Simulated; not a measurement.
**Question.** Ta$_{2}$Se in space group P4/nmm (No. 129; Ta on 2c, Ta on 2c, Se on 2c) is relaxed with r²SCAN in a plane-wave PAW code. What lattice parameters of the conventional cell result?

**Answer.** a = 3.377 Å, c = 10.249 Å.

**Question.** Give the free coordinates with the occupied sites.

**Answer.** In one choice of origin and axes:

```
atom  site  symmetry       x       y       z
----  ----  --------  ------  ------  ------
Ta      2c       4mm  0.0000  0.5000  0.2332
Ta      2c       4mm  0.5000  0.0000  0.0743
Se      2c       4mm  0.5000  0.0000  0.3519
```

**Question.** Is it a metal or does it have a gap at this level?

**Answer.** No gap at this level.

The first step of the workflow began from a Materials Project structure, measured or hypothetical; the Crystallography Open Database files this formula in space group No. 129, but the cells were not matched. Its standing as an ambient phase is unchecked. The r²SCAN relaxation kept the symmetry of its start; its stability against distortions is not shown here. The run is not spin-polarised. A crystal of weakly bound layers computed without a dispersion correction: the cell and the soft elastic constants depend strongly on that. Spin–orbit coupling is left out wherever it is not named.

Potentials: the earlier of the program's two PAW sets.
